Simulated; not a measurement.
Consider the following.

MgS:
```cif
data_Mg2S2
_chemical_formula_sum 'Mg2 S2'
_space_group_name_H-M_alt 'P 1'
_space_group_IT_number 1
_cell_length_a 4.03100
_cell_length_b 4.03100
_cell_length_c 6.44903
_cell_angle_alpha 90.000
_cell_angle_beta 90.000
_cell_angle_gamma 120.000
loop_
_space_group_symop_operation_xyz
  'x, y, z'
loop_
_atom_site_label
_atom_site_type_symbol
_atom_site_fract_x
_atom_site_fract_y
_atom_site_fract_z
_atom_site_occupancy
Mg1 Mg 0.66667 0.33333 0.00315 1
Mg2 Mg 0.33333 0.66667 0.50315 1
S1 S 0.66667 0.33333 0.62205 1
S2 S 0.33333 0.66667 0.12205 1
```

This is the HSE06-relaxed structure.

Question: All from plane-wave PAW HSE06, unless another level is named. Predict the Bader charges.

Answer: Mg +1.67, S -1.67 e.

Space group P6_3mc (wurtzite). The cell is a constructed one: a structure type filled with these elements; the Crystallography Open Database copy checked does not list it. COD files the formula under space group No. 225, so this cell is another polymorph or a model. Whether it is the stable phase at ambient conditions was not checked. The cell was relaxed with HSE06 under the symmetry of its start; its stability against distortions is not shown here.

Potentials: the later of the program's two PAW sets.
